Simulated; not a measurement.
Method: DFT PBE, scalar-relativistic, plane waves, PAW. Cutoff 420 eV, Γ-centred meshes of about 0.25 Å⁻¹ or finer for metals and 0.3 Å⁻¹ for insulators (2π included), Gaussian smearing. Collinear spin where magnetic atoms keep a moment.

A search for Ti₂As₂Se relaxed 21 candidates briefly (structure types from databases with the species swapped, cells proposed by chemical analogy and random cells on Wyckoff sites, of up to 10 atoms) and refined the best few, then tested the leader with random kicks and phonons.

Energies over the elements count from the elements' standard structures at the same level, with no fitted energy shifts.

**Question.** Which structure came out lowest?

**Answer.** Space group P4/mbm (No. 127), tetragonal, a = 7.082 Å, c = 3.461 Å. Ti is surrounded by 2 Se at 2.67 Å and 6 As at 2.70 Å; As is surrounded by 6 Ti at 2.70 Å, 1 As at 2.72 Å and 4 Se at 3.25 Å; around Se lie 4 Ti at 2.67 Å, 8 As at 3.25 Å and 2 Se at 3.46 Å. It came from a cell built on the sites of a database cell of Ce2MgCu2 (P4/mbm). The next of the refined candidates lies 50 meV/atom higher. Its energy over the elements is −0.73 eV/atom, and it has no gap on the mesh, with no moments. Its phonons show no imaginary mode on the q points computed. With its atoms moved at random it came back.

```cif
data_structure
_symmetry_space_group_name_H-M 'P 1'
_symmetry_Int_Tables_number 1
_cell_length_a 7.0816
_cell_length_b 7.0816
_cell_length_c 3.4606
_cell_angle_alpha 90.000
_cell_angle_beta 90.000
_cell_angle_gamma 90.000
_cell_volume 173.55
loop_
_atom_site_label
_atom_site_type_symbol
_atom_site_fract_x
_atom_site_fract_y
_atom_site_fract_z
_atom_site_occupancy
Ti1 Ti 0.15663 0.65663 0.00000 1
Ti2 Ti 0.65663 0.84337 0.00000 1
Ti3 Ti 0.84337 0.34337 0.00000 1
Ti4 Ti 0.34337 0.15663 0.00000 1
As1 As 0.36420 0.86420 0.50000 1
As2 As 0.86420 0.63580 0.50000 1
As3 As 0.13580 0.36420 0.50000 1
As4 As 0.63580 0.13580 0.50000 1
Se1 Se 0.50000 0.50000 0.00000 1
Se2 Se 0.00000 0.00000 0.00000 1
```

It is the lowest that this search found, not a proven ground state; larger cells weren't tried, and a mixture of other phases may lie lower. The reference forms of As and Se are held partly by dispersion forces, which this level lacks. The runs of the search kept here took about 250 CPU minutes on Arm Neoverse V1, a shared host. Some types were kept out of the candidates beforehand, so the set may lack a known form.
